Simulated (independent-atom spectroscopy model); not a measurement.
# X-ray reflectivity of WS₂ / Ru / CuO / GaAs

Calculated: specular X-ray reflectivity by Parratt recursion with Névot-Croce roughness and Henke factors; no beam divergence or background; θ is the grazing angle of incidence, not 2θ. Photon energy 8047.8 eV; layers from the top.

```tsv
layer	density (g/cm³)	thickness (nm)	roughness of its top (nm)
WS₂	7	1.64	0.52
Ru	11.32	21.1	0.33
CuO	6.08	52.9	0.7
GaAs	5.32	substrate	0.2
```

(θ (°), log₁₀ R): (0.060, -0.01), (0.070, -0.01), (0.080, -0.01), (0.090, -0.01), (0.100, -0.01), (0.110, -0.02), (0.120, -0.02), (0.130, -0.02), (0.140, -0.02), (0.150, -0.02), (0.160, -0.02), (0.170, -0.03), (0.180, -0.03), (0.190, -0.03), (0.200, -0.03), (0.210, -0.03), (0.220, -0.04), (0.230, -0.04), (0.240, -0.04), (0.250, -0.04), (0.260, -0.05), (0.270, -0.05), (0.280, -0.05), (0.290, -0.05), (0.300, -0.06), (0.310, -0.06), (0.320, -0.07), (0.330, -0.07), (0.340, -0.07), (0.350, -0.08), (0.360, -0.09), (0.370, -0.09), (0.380, -0.10), (0.390, -0.11), (0.400, -0.12), (0.410, -0.14), (0.420, -0.16), (0.430, -0.18), (0.440, -0.22), (0.450, -0.27), (0.460, -0.35), (0.470, -0.48), (0.480, -0.67), (0.490, -0.88), (0.500, -1.02), (0.510, -1.05), (0.520, -1.00), (0.530, -0.94), (0.540, -0.94), (0.550, -1.02)

The reflectivity stays below one half from 0.46° on. Away from its ends the grid shows 1 minimum deeper than 0.02 in log₁₀ R, and log₁₀ R is -1.0 at 0.55°.
